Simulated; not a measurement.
**What settings do to one calculation: Ni started on a Cd site in chalcopyrite CdGeP2, 16 atoms, charge 0**

unnamed code (PAW, plane waves), atoms fixed. The base input:

```yaml
crystal:
  lattice:
    - [5.713449, -0.000362, -0.000128]
    - [-0.000362, 5.713449, -0.000128]
    - [-0.000241, -0.000241, 10.837873]
  atoms:
    - { symbol: Cd, position: [0.011860, 0.997662, 0.000319] }
    - { symbol: Cd, position: [0.974958, 0.494565, 0.249194] }
    - { symbol: Cd, position: [0.504697, 0.982602, 0.743573] }
    - { symbol: Ge, position: [0.994597, 0.017791, 0.488790] }
    - { symbol: Ge, position: [0.505174, 0.005844, 0.242842] }
    - { symbol: Ge, position: [0.504351, 0.483743, 0.990698] }
    - { symbol: Ge, position: [0.002371, 0.461285, 0.766607] }
    - { symbol: P, position: [0.263876, 0.258224, 0.113689] }
    - { symbol: P, position: [0.213662, 0.232783, 0.612628] }
    - { symbol: P, position: [0.739910, 0.745298, 0.127272] }
    - { symbol: P, position: [0.742941, 0.234001, 0.368623] }
    - { symbol: P, position: [0.259120, 0.775890, 0.374777] }
    - { symbol: P, position: [0.243883, 0.715404, 0.872242] }
    - { symbol: P, position: [0.774806, 0.734702, 0.621469] }
    - { symbol: P, position: [0.748893, 0.306764, 0.875241] }
    - { symbol: Ni, position: [0.499194, 0.534268, 0.502400] }
kpoints:
  mp_grid: { grid: [2, 2, 2], shift: [0.5, 0.5, 0.5] }
hamiltonian:
  xc: pbesol
scf:
  occupations: { method: fermi_dirac, width: 0.01 }
output:
  forces: true
  eigenvalues: true
  stress: true
  populations: true
```

Command:

```sh
dft run in.yaml --threads 7 --pin off --max-ram 13300MiB --runs-dir r --events-out ev --progress --plain
```

It converged in 17 iterations and 6.1 s of wall time on 7 threads of a Neoverse-V2 processor, on a host shared with other runs; peak host memory 1.2 GiB; largest force component 4.10 eV/Å, pressure -1.01 GPa. The cutoff was the default, 420 eV. The base isn't a converged reference: it has few k points, and its atoms are unrelaxed. Each run below changes the keys shown and caps the iterations.

| run | changed | ending | iterations | free energy less the base (meV per atom) | rms change of forces (eV/Å) | change of pressure (GPa) | wall time (s, shared host) |
| --- | --- | --- | --- | --- | --- | --- | --- |
| 1 | dr2_threshold 0.01, mixing beta 0.01, max_iter 50 | converged | 7 | 0.1 | 0.011 | -0.01 | 3.4 CPU |
| 3 | max_iter 2, width 1.0 eV, total_charge 2 | not converged | – | – | – | – | – |
| 4 | width 2.0 eV, max_iter 90 | converged | 11 | -2923.0 | 0.681 | 16.13 | 11 CPU |
| 5 | mixing beta 0.2, occupations cold, max_iter 90, total_charge 6 | converged | 17 | other zero | 0.359 | 2.03 | 6.2 CPU |
| 6 | xc r2scan, xc_grid 1 (2 is the default), max_iter 100, total_charge 1 | converged | 11 | other zero | 0.184 | 1.20 | 8.5 CPU |
| 7 | occupations fixed, max_iter 70 | converged | 19 | 0.3 | 0.025 | -0.01 | 5.9 CPU |
| 8 | accuracy low (cutoff and grids as in the base), dr2_threshold 1e-12, max_iter 60 | converged | 31 | 0.0 | 0.000 | 0.00 | 10 CPU |

«Other zero»: another functional, charge or dispersion term moves the zero of energy, so the difference says nothing of accuracy.

Runs lost to time or memory, or doubtful for a known weakness of the program, are left out.

**Question.** Which changes leave the result alone, and which of the same physical model moves the forces most?

**Answer.** The forces move by under 0.002 eV/Å in run 8. Run 4 (width 2.0 eV, max_iter 90) moves them most among the runs with the same functional, charge and dispersion term, by 0.681 eV/Å.

**Question.** Why did some runs give no result?

**Answer.** - run 3: did not converge after 2 iterations: dr2 = 6.87e1 (threshold 1.00e-7), under the density mixer `msr1`, which `scf.mixing.algorithm: auto` chose by the deck's other keys (type `scf.mixing.algorithm: msr1` to keep it);
